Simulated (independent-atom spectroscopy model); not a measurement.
## ErSF: X-ray fluorescence

Material: ErSF, density 7.584 g/cm³ (from a cell in the Crystallography Open Database). Calculated with the Sherman equation for a thick sample under monochromatic light: primary fluorescence only, ideal detector. Only a fixed set of main lines is modelled (Kα, Kβ; from Sc Lℓ, Lη, Lα, Lβ1-4,6,15, Lγ1-3; from Gd Mα and Mβ, which are rough), and Siegbahn partners within 80 eV are merged at their weighted mean. Lines under 1 keV or 0.3 % are left out.

Input settings:

```yaml
task: "xrf"
elements: ["Er", "S", "F"]
counts: [1, 1, 1]
density: 7.584   # g/cm^3
photon_energy: 40.0   # keV
incidence_angle: 45   # deg
take_off_angle: 45   # deg
```

Conditions: 40 keV photons, incidence 45°, take-off 45° from the surface.

```
energy (keV)  assignment  relative intensity  depth (μm)
       1.405    Er Mα1,2                 1.7        0.65
       6.151       Er Lℓ                 3.2         3.9
       6.944    Er Lα1,2               100.0         5.3
       7.058       Er Lη                 1.9         5.5
       7.745      Er Lβ4                28.9         7.0
       7.811      Er Lβ1                88.9         7.1
       7.909      Er Lβ6                 1.4         7.3
       7.939      Er Lβ3                41.8         7.4
       8.189   Er Lβ2,15                25.4         8.0
       9.088      Er Lγ1                 9.8         4.4
       9.412    Er Lγ2,3                 8.7         3.6
```

The depth is the 1/e sampling depth of each line in this geometry.

No peak is listed for S, F: its lines are not excited, lie outside the range or fall under the cut.
